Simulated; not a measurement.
Input file for the program:

Input:
```yaml
crystal:
  lattice:
    - [3.8721676754, 0.0, 0.0]
    - [0.0, 3.8721676754, 0.0]
    - [0.0, 0.0, 3.8721676754]
  atoms:
    - { symbol: Nb, position: [0.0, 0.0, 0.0] }
    - { symbol: Ru, position: [0.0, 0.5, 0.5] }
    - { symbol: Ru, position: [0.5, 0.0, 0.5] }
    - { symbol: Ru, position: [0.5, 0.5, 0.0] }
kpoints:
  mp_grid: { grid: [11, 11, 11] }
hamiltonian:
  xc: r2scan
  pseudopotentials: { kind: paw }
scf:
  occupations: { method: gaussian, width: 0.1 }
relax:
  f_tol: 0.01
  max_steps: 60
  cell: { stress_tol: 0.015 }
output: { eigenvalues: true }
```

Output (shortened):

```
Pseudopotential: Nb, paw, valence charge 13
Pseudopotential: Ru, paw, valence charge 16
Functional definition: r2SCAN
Crystal: 4 atoms, lattice volume = 58.058 Å³
Basis set: ecut = 500 eV, 1419 PW (Γ), exchange–correlation on 120×120×120 points (64 copies of the dense FFT grid, shifted against one another)
Bands: 37, of which v1, the nominal top of the filled ones, is band 31 counted from 1 (30 counted from 0)
Symmetry: 48 space group operations
Space group: Pm-3m (ITA 221), of the structure as read, at distance tolerance 3.9e-5 Å
k-points: 56 of 1331
SCF iter   1: F=—  HF=-22236.354040 eV  |F-HF|=—  |Δ(HF+E_count)|=         —  Δρ=1.35e-2  dr2=1.34e-1  dr2_τ=4.39e-2  ethr=1.77e-3  ⟨swp⟩=5.1  Hψ=6789  notcnv=0
preconditioner: auto → Kerker (q_TF=auto, 2.751 Å⁻¹)
SCF iter   2: F=—  HF=-22236.355270 eV  |F-HF|=—  |Δ(HF+E_count)|=   1.23e-3  Δρ=6.42e-3  dr2=8.38e-3  dr2_τ=6.42e-3  ethr=2.20e-4  ⟨swp⟩=1.8  Hψ=2609  notcnv=0  defer=45
SCF iter   3: F=—  HF=-22236.356213 eV  |F-HF|=—  |Δ(HF+E_count)|=   9.43e-4  Δρ=3.21e-3  dr2=2.59e-3  dr2_τ=1.63e-4  ethr=1.37e-5  ⟨swp⟩=2.2  Hψ=3366  notcnv=0  defer=45
SCF iter   4: F=—  HF=-22236.356411 eV  |F-HF|=—  |Δ(HF+E_count)|=   1.98e-4  Δρ=4.80e-4  dr2=7.29e-5  dr2_τ=7.32e-6  ethr=4.24e-6  ⟨swp⟩=2.3  Hψ=3157  notcnv=0  defer=45
SCF iter   5: F=—  HF=-22236.356446 eV  |F-HF|=—  |Δ(HF+E_count)|=   3.41e-5  Δρ=9.99e-5  dr2=6.61e-6  dr2_τ=1.30e-6  ethr=1.19e-7  ⟨swp⟩=2.0  Hψ=3318  notcnv=0  defer=45
SCF iter   6: F=—  HF=-22236.356447 eV  |F-HF|=—  |Δ(HF+E_count)|=   1.68e-6  Δρ=2.28e-5  dr2=3.08e-7  dr2_τ=1.83e-8  ethr=1.08e-8  ⟨swp⟩=2.2  Hψ=2840  notcnv=0  defer=45
SCF iter   7: F=-22236.356447 eV  HF=-22236.356447 eV  |F-HF|=1.71e-8  |Δ(HF+E_count)|=   1.48e-7  Δρ=8.68e-6  dr2=6.97e-8  dr2_τ=3.93e-9  ethr=1.64e-10  ⟨swp⟩=8.4  Hψ=8460  notcnv=0
SCF 1 converged in 7 iterations: F = -22236.356447 eV  dr2 = 6.97e-8
relax step   1: F+E_penalty+E_count = -22236.35644737 eV  Δ(F+E_penalty+E_count) = +0.000e0 eV  max|allowed force component| = 0.0 eV/Å  Δτ_max = 0.0000 Å  P = -0.132 GPa  Ω = 58.058 Å³  (7 SCF iters, dr2 threshold 1.00e-7 eV, accepted)
Crystal: 4 atoms, lattice volume = 57.990 Å³
iter 1 solved again at ethr=1.23e-7 eV; its pass at ethr=3.10e-3 eV (dr2=7.52e-5 eV) is discarded
SCF iter   1: F=—  HF=-22236.356332 eV  |F-HF|=—  |Δ(HF+E_count)|=         —  Δρ=2.51e-4  dr2=6.94e-5  dr2_τ=1.19e-4  ethr=1.23e-7  ⟨swp⟩=2.0  Hψ=8497  notcnv=0
preconditioner: auto → Kerker (q_TF=auto, 2.751 Å⁻¹)
SCF iter   2: F=—  HF=-22236.356480 eV  |F-HF|=—  |Δ(HF+E_count)|=   1.48e-4  Δρ=1.24e-4  dr2=1.14e-5  dr2_τ=5.48e-6  ethr=1.14e-7  ⟨swp⟩=2.7  Hψ=3642  notcnv=0
SCF iter   3: F=—  HF=-22236.356477 eV  |F-HF|=—  |Δ(HF+E_count)|=   3.03e-6  Δρ=4.50e-5  dr2=7.45e-7  dr2_τ=9.34e-8  ethr=1.87e-8  ⟨swp⟩=1.7  Hψ=2205  notcnv=0
SCF iter   4: F=—  HF=-22236.356477 eV  |F-HF|=—  |Δ(HF+E_count)|=   3.60e-7  Δρ=3.19e-5  dr2=8.42e-7  dr2_τ=5.63e-8  ethr=1.22e-9  ⟨swp⟩=2.0  Hψ=3536  notcnv=0
SCF iter   5: F=—  HF=-22236.356477 eV  |F-HF|=—  |Δ(HF+E_count)|=   9.74e-8  Δρ=1.03e-5  dr2=8.41e-8  dr2_τ=4.80e-9  ethr=1.22e-9  ⟨swp⟩=2.0  Hψ=2689  notcnv=0
SCF iter   6: F=-22236.356477 eV  HF=-22236.356477 eV  |F-HF|=1.96e-10  |Δ(HF+E_count)|=   1.30e-8  Δρ=9.29e-7  dr2=2.65e-10  dr2_τ=1.45e-10  ethr=7.12e-11  ⟨swp⟩=4.0  Hψ=6436  notcnv=0
SCF 2 converged in 6 iterations: F = -22236.356477 eV  dr2 = 2.65e-10
relax step   2: F+E_penalty+E_count = -22236.35647688 eV  Δ(F+E_penalty+E_count) = -2.951e-5 eV  max|allowed force component| = 0.0 eV/Å  Δτ_max = 0.0000 Å  P = +0.208 GPa  Ω = 57.990 Å³  energy of the carried Pulay correction = +4.561e-5 eV  (6 SCF iters, …
Crystal: 4 atoms, lattice volume = 58.032 Å³
iter 1 solved again at ethr=4.39e-8 eV; its pass at ethr=3.10e-3 eV (dr2=2.68e-5 eV) is discarded
SCF iter   1: F=—  HF=-22236.356421 eV  |F-HF|=—  |Δ(HF+E_count)|=         —  Δρ=1.51e-4  dr2=2.48e-5  dr2_τ=4.44e-5  ethr=4.39e-8  ⟨swp⟩=2.0  Hψ=8504  notcnv=0
preconditioner: auto → Kerker (q_TF=auto, 2.751 Å⁻¹)
SCF iter   2: F=—  HF=-22236.356479 eV  |F-HF|=—  |Δ(HF+E_count)|=   5.78e-5  Δρ=7.54e-5  dr2=4.30e-6  dr2_τ=2.00e-6  ethr=4.07e-8  ⟨swp⟩=2.9  Hψ=3784  notcnv=0
SCF iter   3: F=—  HF=-22236.356476 eV  |F-HF|=—  |Δ(HF+E_count)|=   2.80e-6  Δρ=2.72e-5  dr2=2.60e-7  dr2_τ=3.52e-8  ethr=7.04e-9  ⟨swp⟩=1.7  Hψ=2180  notcnv=0
SCF iter   4: F=—  HF=-22236.356476 eV  |F-HF|=—  |Δ(HF+E_count)|=   1.35e-7  Δρ=1.83e-5  dr2=2.77e-7  dr2_τ=1.86e-8  ethr=4.27e-10  ⟨swp⟩=2.0  Hψ=3538  notcnv=0
SCF iter   5: F=—  HF=-22236.356476 eV  |F-HF|=—  |Δ(HF+E_count)|=   2.58e-8  Δρ=9.68e-6  dr2=7.60e-8  dr2_τ=1.71e-9  ethr=4.27e-10  ⟨swp⟩=1.0  Hψ=2074  notcnv=0
SCF iter   6: F=—  HF=-22236.356476 eV  |F-HF|=—  |Δ(HF+E_count)|=   1.07e-8  Δρ=2.85e-6  dr2=6.54e-9  dr2_τ=2.17e-10  ethr=1.25e-10  ⟨swp⟩=2.0  Hψ=2567  notcnv=0
SCF iter   7: F=—  HF=-22236.356476 eV  |F-HF|=—  |Δ(HF+E_count)|=   1.03e-9  Δρ=6.82e-7  dr2=3.32e-10  dr2_τ=1.47e-11  ethr=1.07e-11  ⟨swp⟩=2.5  Hψ=2845  notcnv=0
SCF iter   8: F=—  HF=-22236.356476 eV  |F-HF|=—  |Δ(HF+E_count)|=  3.64e-11  Δρ=1.78e-7  dr2=2.46e-11  dr2_τ=1.04e-12  ethr=1.00e-12  ⟨swp⟩=1.1  Hψ=2169  notcnv=0
SCF iter   9: F=-22236.356476 eV  HF=-22236.356476 eV  |F-HF|=0.00e0  |Δ(HF+E_count)|=  7.28e-12  Δρ=2.38e-8  dr2=3.62e-13  dr2_τ=2.42e-14  ethr=1.00e-12  ⟨swp⟩=5.0  Hψ=8118  notcnv=0
SCF 3 converged in 9 iterations: F = -22236.356476 eV  dr2 = 3.62e-13
relax step   3: F+E_penalty+E_count = -22236.35647598 eV  Δ(F+E_penalty+E_count) = -2.862e-5 eV  max|allowed force component| = 0.0 eV/Å  Δτ_max = 0.0000 Å  P = +0.000 GPa  Ω = 58.032 Å³  energy of the carried Pulay correction = +1.772e-5 eV  (9 SCF iters, accepted)
Crystal: 4 atoms, lattice volume = 58.032 Å³
iter 1 solved again at ethr=7.78e-8 eV; its pass at ethr=3.10e-3 eV (dr2=4.75e-5 eV) is discarded
SCF iter   1: F=—  HF=-22236.356462 eV  |F-HF|=—  |Δ(HF+E_count)|=         —  Δρ=1.39e-6  dr2=2.22e-10  dr2_τ=1.31e-9  ethr=7.78e-8  ⟨swp⟩=3.0  Hψ=12700  notcnv=0
preconditioner: auto → Kerker (q_TF=auto, 2.751 Å⁻¹)
SCF iter   2: F=—  HF=-22236.356462 eV  |F-HF|=—  |Δ(HF+E_count)|=   1.93e-7  Δρ=7.18e-7  dr2=6.87e-11  dr2_τ=4.42e-11  ethr=1.00e-12  ⟨swp⟩=3.8  Hψ=5679  notcnv=0
SCF iter   3: F=—  HF=-22236.356462 eV  |F-HF|=—  |Δ(HF+E_count)|=  3.64e-11  Δρ=3.60e-7  dr2=1.31e-11  dr2_τ=1.00e-11  ethr=1.00e-12  ⟨swp⟩=1.0  Hψ=2072  notcnv=0
SCF iter   4: F=-22236.356462 eV  HF=-22236.356462 eV  |F-HF|=7.28e-12  |Δ(HF+E_count)|=  7.28e-12  Δρ=2.72e-8  dr2=2.77e-13  dr2_τ=6.52e-14  ethr=1.00e-12  ⟨swp⟩=6.0  Hψ=9357  notcnv=0
SCF 4 converged in 4 iterations: F = -22236.356462 eV  dr2 = 2.77e-13
relax step   4: F+E_penalty+E_count = -22236.35646191 eV  Δ(F+E_penalty+E_count) = +1.408e-5 eV  max|allowed force component| = 0.0 eV/Å  Δτ_max = 0.0000 Å  P =  0.000 GPa  Ω = 58.032 Å³  stress off target by 1.02e-4 GPa  SCF on the basis re-selected at this …
basis re-selected at this cell: Δ(F+E_penalty+E_count) = +1.408e-5 eV, ΔP =  0.000 GPa vs the last step
the relaxation is at rest under the 48 symmetry operations that the run kept from its start: a minimum is not shown …
SCF converged after 4 iterations
Stability not checked: this state was not tested for a lower state beside it, because too few of the mixer's solves of this state at the end of the SCF gave a …
Free energy (F): -22236.356462 eV
Harris-Foulkes:  -22236.356462 eV  (|F-HF|=7.28e-12)
Internal energy: -22236.335977 eV  (E = F + TS)
E sigma→0 (E₀):  -22236.346219 eV
Entropy (-TS):   -0.020485 eV (-5.121 meV/atom)
Fermi energy:    21.792740 eV
--- Per-component energies (eV) ---
  E_band       = -293.871926
  E_kinetic    = 1939.919504
  E_local      = -4605.013524  (includes V_loc(G=0)·N_el)
  E_nonlocal   = 1147.920890
  E_hartree    = 1492.759832
  E_xc         = -723.532782
  E_vxc        = -1039.325167  (∫ρ·V_xc dr)
  E_paw        = -13527.382331  (= ΣΔE_a)
  E_vpaw       = -794.388109  (= ΣTr[D̂ρ^β])
  E_aug_tail   = 0.000293  (compensation charges beyond the density's cutoff)
  E_vtau       = 71.494519  (kinetic-family band-sum trace: ∫τ·v_τ [+ j·A + Jᵃ·Aᵃ] dr)
  E_ewald      = -7959.882561
  E_core_change = -1.125298  (= ΣΔE_core)
  E_smearing   = -0.020485  (= −TS)
  E_closure    = 0.000000  (closes the sum)
  Σ components = -22236.356462   (vs F -22236.356462, Δ=0.00e0)
  [band-id]    e_kinetic+e_local+e_nonlocal+2·e_hartree+e_vxc+e_vpaw+e_augmentation_tail+e_vtau = -293.871930   (vs E_band -293.871926, Δ=-4.10e-6)
--- Forces (eV/Å), atoms counted from 1 ---
  atom   1  Nb     0.00000000     0.00000000     0.00000000
  atom   2  Ru     0.00000000     0.00000000     0.00000000
  atom   3  Ru     0.00000000     0.00000000     0.00000000
  atom   4  Ru     0.00000000     0.00000000     0.00000000
  max |Σ_I F_I| component: 0.0 eV/Å
--- Stress (GPa, compression-positive) ---
       -0.000102       0.000000       0.000000
        0.000000      -0.000102       0.000000
        0.000000       0.000000      -0.000102
  P = ⅓ Tr σ = -0.0001 GPa (-0.001 kbar)
--- Band table (eV; the first three rows and the last of 56) ---
  k-point 0: bands = ["-52.8708", "-52.7177", "-52.7177", "-34.8450", "-22.3529", "-22.3529", "-22.3529", "-21.9373", "-21.9373", "-21.9373", "-21.7231", "-21.7231", "-21.7231", "-10.1785", "-10.1785", "-10.1785", "14.2121", "15.8106", "15.8106", "15.9684", …
  k-point 1: bands = ["-52.8680", "-52.7205", "-52.7177", "-34.8452", "-22.3454", "-22.3454", "-22.3404", "-21.9397", "-21.9397", "-21.9383", "-21.7362", "-21.7283", "-21.7283", "-10.1865", "-10.1806", "-10.1806", "14.3347", "15.8930", "15.9055", "16.0481", …
  k-point 2: bands = ["-52.8600", "-52.7284", "-52.7176", "-34.8458", "-22.3239", "-22.3239", "-22.3038", "-21.9476", "-21.9476", "-21.9411", "-21.7741", "-21.7422", "-21.7422", "-10.2076", "-10.1861", "-10.1861", "14.6908", "16.1189", "16.1791", "16.2817", …
  k-point 55: bands = ["-52.7697", "-52.7666", "-52.7666", "-34.8413", "-22.5518", "-22.2898", "-22.2898", "-22.2898", "-21.7635", "-21.7635", "-21.7275", "-21.7275", "-21.7266", "-10.2081", "-10.2045", "-10.2045", "16.1691", "16.2097", "16.2097", "16.4569", …
--- Relaxed structure (3 steps of the walk, 2 accepted, 1 SCFs on fresh bases) ---
  F+E_penalty+E_count = -22236.35646191 eV   max|allowed force component| = 0.0 eV/Å   (the final SCF, on the basis selected at the relaxed cell)
  cell:  # Å, volume = 58.0316 Å³
    - [3.871578801200759, 0.0, 0.0]
    - [0.0, 3.871578801200759, 0.0]
    - [0.0, 0.0, 3.871578801200759]
  atoms:
    - { symbol: Nb, position: [-5.901915746665476e-47, -2.414035211374679e-48, -5.8901354757140474e-49] }
    - { symbol: Ru, position: [6.007938185228329e-48, 0.5, 0.5] }
    - { symbol: Ru, position: [0.5, 2.2980731691965588e-48, 0.5] }
    - { symbol: Ru, position: [0.5, 0.5, 3.180673156885586e-48] }
```

Cost: about 26 core-seconds (a rough figure) on shared cores.

The workflow started from a Materials Project entry (that database holds measured and hypothetical structures alike); the Crystallography Open Database copy checked does not list it. With Nb and Ru taken as one species the cell has the higher symmetry Fm-3m, so it may be an ordered model of a mixed-site phase. Its standing as an ambient phase is unchecked. Symmetry was held in the r²SCAN relaxation; whether a distortion lowers the energy is not shown. The run is not spin-polarised. Scalar-relativistic: spin–orbit coupling is off unless named, which matters more the heavier the elements.

Potentials: the later of the program's two PAW sets.

The program is a plane-wave DFT code.
